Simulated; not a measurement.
## How far is this Li₂Bi from the hull?

Method: DFT PBE, scalar-relativistic, plane waves, PAW. All cells share a 420 eV cutoff and Γ-centred k meshes spaced at most about 0.3 Å⁻¹ (about 0.25 or finer for metals, 2π included). No spin polarisation.

The zero of energy is the elements' standard structures at the same level; no fitted shifts are applied.

All energies are static (0 K, no zero-point motion). Spin–orbit coupling, which can matter for Bi, is left out.

The competitors are the elements and 2 reference phases of this chemical system (from databases or known types: Li3Bi, LiBi), relaxed at the same level; other known phases may be missing.

The candidate was reached from: close-packed layers stacked ABC.

```yaml
crystal:
  lattice:
    - [3.46390, 0.00000, 0.00000]
    - [-1.73195, 2.99982, 0.00000]
    - [0.00000, 0.00000, 7.16773]
  atoms:
    - { symbol: Li, position: [0.33333, 0.66667, 0.31357] }
    - { symbol: Li, position: [0.66667, 0.33333, 0.68643] }
    - { symbol: Bi, position: [0.00000, 0.00000, 0.00000] }
```

**Question.** Is it stable, and against what?

**Answer.** Not stable. Its formation energy is -0.215 eV/atom. The lowest competing mixture at this composition is this:

| phase | space group | source | share of atoms | ΔE_f (eV/atom) |
| --- | --- | --- | --- | --- |
| LiBi | P4/mmm (No. 123) | Materials Project | 0.3333 | -0.384 |
| Li3Bi | Fm-3m (No. 225) | Materials Project | 0.6667 | -0.547 |

The mixture lies at -0.493 eV/atom, and the candidate lies 0.28 eV/atom above it. The candidate matches no cell in the subsets of the Crystallography Open Database and the Materials Project at hand. The margin is far too high for a likely synthesis. It has the cadmium iodide type.
